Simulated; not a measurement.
**Ba₂CoBrO₂, settings compared**

The input file (plane waves):

```yaml
crystal:
  lattice:
    - [4.202981, 0.0, 0.0]
    - [-2.10149, 3.639893, 0.0]
    - [-2.10149, 1.213298, 9.626957]
  atoms:
    - { symbol: Ba, position: [0.7475, 0.2525, 0.2425] }
    - { symbol: Ba, position: [0.2525, 0.7475, 0.7575] }
    - { symbol: Co, position: [0.5, 0.5, 0.5] }
    - { symbol: Br, position: [0.0, 0.0, 0.0] }
    - { symbol: O, position: [0.439, 0.561, 0.317] }
    - { symbol: O, position: [0.561, 0.439, 0.683] }
  symmetry: { tolerance: 0.0003 }
kpoints:
  mp_grid: { grid: [5, 5, 5], shift: [0, 0, 0] }
magnetization:
  spin_polarized: false
scf:
  occupations: { method: gaussian, width: 0.0489 }
hamiltonian:
  pseudopotentials: { kind: paw }
  xc: r2scan
basis:
  ecutwfc: 500
output:
  forces: true
  stress: true
  eigenvalues: true
  write_density: true
  write_potential: true
  elf: true
  volumetric_format: npy
```

Launch command:

```bash
dft run input.yaml --threads 1 --pin off --max-ram 2560MiB --backend cpu --events-out ev --progress --plain --runs-dir out
```

Origin of the cell: a known structure type with other elements, at an estimated volume, so it need not be a known compound.

Output of this run (shortened):

```
Warning: crystal.lattice misses the space group found at crystal.symmetry.tolerance 3.0e-4 in a digit that the deck types, which is why this is a warning: making the lattice exact moves one o […]
Pseudopotentials: kind: paw
Pseudopotential: Ba, paw, valence charge 10, recommended cutoff 500 eV (meta_gga), Ba.paw
Pseudopotential: Co, paw, valence charge 17, recommended cutoff 500 eV (meta_gga), Co.paw
Pseudopotential: Br, paw, valence charge 7, recommended cutoff 500 eV (meta_gga), Br.paw
Pseudopotential: O, paw, valence charge 6, recommended cutoff 500 eV (meta_gga), O.paw
Functional definition: r2SCAN
  exchange = r2scan_x(k0 = k0, k1 = k1, a1 = a1)
  correlation = r2scan_c
Crystal: 6 atoms, lattice volume = 147.277 Å³
Basis set: ecut = 500 eV, 3737 PW (Γ), exchange–correlation on 128×128×300 points (64 copies of the dense FFT grid, shifted against one another)
[… 16 lines left out …]
Initial density: superposition of atomic densities (neutral atoms: chi_scale 0, normalization atom), corrected by the library's trained network
Functional: x = r2scan, c = r2scan; τ floored in thin density (d = 2e-4 eV/Å³)
SCF iter   1: F=—  HF=-20996.630513 eV  Δρ=1.26e-2  dr2=1.86e-1  dr2_τ=1.57e-1  defer=7
SCF iter   2: F=—  HF=-20996.837632 eV  Δρ=7.90e-3  dr2=6.69e-2  dr2_τ=4.47e-3  defer=19
SCF iter   3: F=—  HF=-20996.836729 eV  Δρ=4.23e-3  dr2=2.50e-2  dr2_τ=1.48e-3  defer=19
SCF iter   4: F=—  HF=-20996.837474 eV  Δρ=1.58e-3  dr2=8.86e-3  dr2_τ=4.97e-4  defer=19
SCF iter   5: F=—  HF=-20996.836338 eV  Δρ=2.21e-3  dr2=6.02e-3  dr2_τ=1.49e-4  defer=19
[… 3 lines left out …]
SCF iter   9: F=—  HF=-20996.835811 eV  Δρ=5.62e-4  dr2=4.00e-4  dr2_τ=1.25e-5  defer=19
SCF iter  10: F=—  HF=-20996.835772 eV  Δρ=5.23e-5  dr2=1.77e-6  dr2_τ=3.16e-7  defer=19
SCF iter  11: F=—  HF=-20996.835944 eV  Δρ=2.44e-5  dr2=3.75e-7  dr2_τ=3.33e-8  defer=19
SCF iter  12: F=—  HF=-20996.835944 eV  Δρ=1.07e-5  dr2=1.29e-7  dr2_τ=3.51e-9  defer=19
SCF iter  13: F=-20996.835944 eV  HF=-20996.835944 eV  Δρ=2.48e-6  dr2=5.92e-9  dr2_τ=2.09e-10
SCF 1 converged in 13 iterations: F = -20996.835944 eV  dr2 = 5.92e-9
SCF converged after 13 iterations
Free energy (F): -20996.835944 eV
Harris-Foulkes:  -20996.835944 eV  (|F-HF|=3.57e-9)
Internal energy: -20996.813125 eV  (E = F + TS)
E sigma→0 (E₀):  -20996.824535 eV
Entropy (-TS):   -0.022819 eV (-3.803 meV/atom)
Fermi energy:    8.075562 eV
--- Per-component energies (eV) ---
  E_band       = -576.425674
  E_kinetic    = 1281.929350
  E_local      = -7286.005094  (includes V_loc(G=0)·N_el)
  E_nonlocal   = 739.367953
  E_hartree    = 3079.957280
  E_xc         = -870.672897
  E_vxc        = -852.832161  (∫ρ·V_xc dr)
  E_paw        = -14619.776461  (= ΣΔE_a)
  E_vpaw       = -667.581875  (= ΣTr[D̂ρ^β])
  E_aug_tail   = 0.002061  (compensation charges beyond the density's cutoff)
  E_vtau       = 48.773059  (kinetic-family band-sum trace: ∫τ·v_τ [+ j·A + Jᵃ·Aᵃ] dr)
  E_ewald      = -3321.238869
  E_core_change = -0.376450  (= ΣΔE_core)
  E_smearing   = -0.022819  (= −TS)
  Σ components = -20996.835944   (vs F -20996.835944, Δ=0.00e0)
--- Forces (eV/Å), atoms counted from 1 ---
  atom   1  Ba     0.000000     0.000000     0.453637
  atom   2  Ba    -0.000000    -0.000000    -0.453637
  atom   3  Co     0.000000    -0.000000     0.000000
  atom   4  Br     0.000000     0.000000     0.000000
  atom   5  O      0.000000     0.000000     0.481294
  atom   6  O     -0.000000    -0.000000    -0.481294
  max |Σ_I F_I| component: 1.85e-17 eV/Å
--- Stress (GPa, compression-positive) ---
        3.933626      -0.000000      -0.000000
       -0.000000       3.933626      -0.000000
       -0.000000      -0.000000      -1.269901
  P = ⅓ Tr σ = 2.1991 GPa (21.991 kbar)
```

The same input was run again with these changes:

1. `scf.occupations.width` 0.0489 → default; `scf.occupations.method` gaussian → tetrahedron; `basis.ecutwfc` 500 → "33.1 Ry"; `scf.eigensolver.kind` default → davidson
2. `basis.ecutrho_ratio` default → 4; `scf.occupations.width` 0.0489 → default; `scf.occupations.method` gaussian → tetrahedron; `hamiltonian.xc` r2scan → pbe
3. `hamiltonian.hubbard` default → { sites: [{ species: Co, l: d, u_eff: 8.0 }], double_counting: amf }; `crystal.symmetry` { tolerance: 0.0003 } → { detect: false }

```
 run          end  SCF iterations  P (GPa)  max force component (eV/Å)  moment (μB)  ΔE(σ→0) (meV/atom)
base    converged              13     2.20                       0.481            –                   0
   1    converged              12     2.19                       0.483            –                1.08
   2    converged              13     2.98                       0.456            –                   –
   3  cut by time              55        –                           –            –                   –
```

Energies are compared only where functional, datasets, charge and starting cell are the same.

Caveats of the base run: no spin polarisation, so a magnetic state may lie lower; the k mesh is coarse if the cell is a metal.

Run 1: forces and stress under tetrahedra may miss the slope of the energy; the cutoff lies below the datasets' advice.
Run 2: forces and stress under tetrahedra may miss the slope of the energy.

The base run took 12 s on 1 thread of Intel(R) Xeon(R) 6975P-C (Granite Rapids) (shared host), peak memory 0.81 GiB, from the program's own first density.
